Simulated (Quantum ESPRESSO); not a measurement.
**Quadrupole interaction in SnH₈(NF₃)₂ (changed cell)**

```
CELL_PARAMETERS angstrom
      6.28644     0.00000     0.00000
     -3.14322     5.44422     0.00000
      0.00000     0.00000     4.84069
ATOMIC_POSITIONS crystal
  Sn 0.00000 0.00000 0.00000
  H  0.33333 0.66667 0.83851
  H  0.66667 0.33333 0.16149
  H  0.51067 0.75533 0.55747
  H  0.48933 0.24467 0.44253
  H  0.24467 0.75533 0.55747
  H  0.75533 0.24467 0.44253
  H  0.24467 0.48933 0.55747
  H  0.75533 0.51067 0.44253
  N  0.33333 0.66667 0.63487
  N  0.66667 0.33333 0.36513
  F  0.30497 0.15249 0.76727
  F  0.69503 0.84752 0.23273
  F  0.84751 0.15249 0.76727
  F  0.15249 0.84752 0.23273
  F  0.84751 0.69503 0.76727
  F  0.15249 0.30497 0.23273
```
The cell was made here from a computed Materials Project entry: H2 and its equivalents moved by 0.04 Å along (0.00, 0.00, -1.00), space group kept. The parent is SnH8(NF3)2 in P-3m1; whether this form has been observed was not checked. Stability against distortions was not tested.

Principal values are ordered |Vxx| ≤ |Vyy| ≤ |Vzz|, η = (Vxx − Vyy)/Vzz, and C_Q = eQVzz/h is given by its size. Cores are frozen. Against all-electron runs on small test molecules, this scheme's |Vzz| missed by −3 to +1 % on H, under 1 % on N, −6 to +4 % (−29 % in KF) on F. Sn had no test against all-electron runs. Spin–orbit coupling is left out, a limit on Sn.

Quadrupole moments taken as inputs (sizes, barn, from the tables of PySCF and pymatgen): ²H 0.00286, ¹⁴N 0.0204.

Task: What do the calculations give at each independent site (field gradients by PBE PAW (JTH datasets; density from pw.x of a modified build of Quantum ESPRESSO, gradients reconstructed from it by a script), 30 Ha, k-mesh 4×4×5 through Γ)?

Result: 
| site | site symmetry | Vzz (10²¹ V/m²) | η_Q | ∣C_Q∣ (MHz) |
|---|---|---|---|---|
| Sn (atom 1) | -3m | 1.22 | 0.00 | – |
| H1 (atoms 2, 3) | 3m | 4.19 | 0.00 | 0.29 (²H) |
| H2 (atoms 4, 5, 6, 7, 8, 9) | m | 2.79 | 0.02 | 0.19 (²H) |
| N (atoms 10, 11) | 3m | 0.34 | 0.00 | 0.17 (¹⁴N) |
| F (atoms 12, 13, 14, 15, 16, 17) | m | 12.49 | 0.03 | – |
